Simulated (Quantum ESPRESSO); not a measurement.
Quadrupole interaction in MgH$_{4}$(ClO)$_{2}$

```yaml
crystal:
  lattice:
    - [4.02557, -4.24077, 0.00000]
    - [4.02557, 4.24077, 0.00000]
    - [-0.96167, 0.00000, 3.57600]
  atoms:
    - { symbol: Mg, position: [0.00000, 0.00000, 0.00000] }
    - { symbol: H, position: [0.59904, 0.22006, 0.85112] }
    - { symbol: H, position: [0.40096, 0.77994, 0.14888] }
    - { symbol: H, position: [0.77994, 0.40096, 0.14888] }
    - { symbol: H, position: [0.22006, 0.59904, 0.85112] }
    - { symbol: Cl, position: [0.77324, 0.77324, 0.38251] }
    - { symbol: Cl, position: [0.22676, 0.22676, 0.61749] }
    - { symbol: O, position: [0.75890, 0.24110, 0.00000] }
    - { symbol: O, position: [0.24110, 0.75890, 0.00000] }
```
The geometry is a computed Materials Project entry, not a measured one. It is MgH4(ClO)2 in C2/m; whether this form has been observed was not checked. Stability against distortions was not tested. Forces on the atoms reach 0.15 eV/Å at this level.

Convention: |Vzz| is the largest principal value, η_Q = (Vxx − Vyy)/Vzz, |C_Q| = |eQVzz/h|. Cores are frozen. Against all-electron runs on small test molecules, this scheme's |Vzz| missed by −3 to +1 % on H, −3 to −9 % on Cl, −2 to +6 % on O. Mg had no test against all-electron runs.

Quadrupole moments taken as inputs (sizes, barn, from the tables of PySCF and pymatgen): ²⁵Mg 0.199, ²H 0.00286, ³⁵Cl 0.0817, ¹⁷O 0.0256.

Q: What do the calculations give at each independent site (field gradients by a PBE PAW density (pw.x of a modified build of Quantum ESPRESSO, JTH datasets) with the all-electron reconstruction of Petrilli and co-workers, 30 Ha, k-mesh 4×4×6 through Γ)?

A: 
```
site                  site symmetry  Vzz (10²¹ V/m²)   η_Q  ∣C_Q∣ (MHz)
--------------------  -------------  ---------------  ----  -----------
Mg (atom 1)                     2/m            -2.34  0.19  11.3 (²⁵Mg)
H (atoms 2, 3, 4, 5)              1             3.50  0.15    0.24 (²H)
Cl (atoms 6, 7)                   m            -3.32  0.78  6.56 (³⁵Cl)
O (atoms 8, 9)                    2           -15.45  0.64   9.57 (¹⁷O)
```
